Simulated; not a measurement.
The cell whose phonons are given is a generated cell of AlRu: the first start was made by placing the elements on the sites of a structure type, and the end was not matched to a known phase here, so it may be hypothetical.

Phonons of a relaxed structure of AlRu by density-functional perturbation theory (low response-accuracy setting, no LO–TO term) at Γ and zone-boundary points with q components 0 or ½ of the primitive reciprocal vectors. Method: PBE (plane waves to 420 eV, PAW, scalar-relativistic). Γ-centred k-mesh 20×20×20, Fermi–Dirac smearing 0.05 eV. The values are rounded to 5 cm⁻¹; in metals and narrow-gap cells they move by 10 % and more with mesh and smearing.

```
AlRu
1.0
   -1.46631     2.06957     2.47585
    1.46631    -2.06957     2.47585
    1.46631     2.06957    -2.47585
Ru Al
1 1
Direct
  0.00000   0.50000   0.50000
  0.50000   0.00000   0.50000
```

Space group Immm (No. 71).

| q | wavenumbers (cm⁻¹; i marks imaginary) |
|---|---|
| Γ | 0 (×3), 200, 325, 345 |
| S (½, 0, 0) | 80, 130, 165, 190, 315, 340 |
| R (0, ½, 0) | 120, 130, 145, 305, 310, 315 |
| T (½, ½, 0) | 125i, 70i, 100, 285, 325, 340 |

What do these wavenumbers say about the structure?

It is dynamically unstable: imaginary modes at T (½, ½, 0) (125i cm⁻¹).

The atoms are displaced along the most unstable mode at T (½, ½, 0) (largest move 0.15 Å) and cell and atoms are relaxed. What results?

The pattern moves Ru by 1.00, Al by 0.96 (largest amplitude of each element, relative to the largest of all) and lowers the symmetry to C2/c (No. 15) in a cell of 4 atoms. On relaxation it does not go back: it reaches I4₁/amd (No. 141), 0.33 eV/atom below the parent; volume -6.6 %.

```cif
data_Al4Ru4
_chemical_formula_sum 'Ru4 Al4'
_space_group_name_H-M_alt 'I41/amd :1'
_space_group_IT_number 141
_space_group_name_Hall 'I 4bw 2bw -1bw'
_cell_length_a 3.62550
_cell_length_b 3.62550
_cell_length_c 8.54553
_cell_angle_alpha 90.000
_cell_angle_beta 90.000
_cell_angle_gamma 90.000
loop_
_atom_site_label
_atom_site_type_symbol
_atom_site_symmetry_multiplicity
_atom_site_Wyckoff_symbol
_atom_site_fract_x
_atom_site_fract_y
_atom_site_fract_z
_atom_site_occupancy
Ru1 Ru 4 a 0.00000 0.00000 0.00000 1
Al1 Al 4 b 0.00000 0.00000 0.50000 1
```
(The calculation used a cell of 4 atoms; values per cell refer to that cell.)

No spin polarisation in the result.
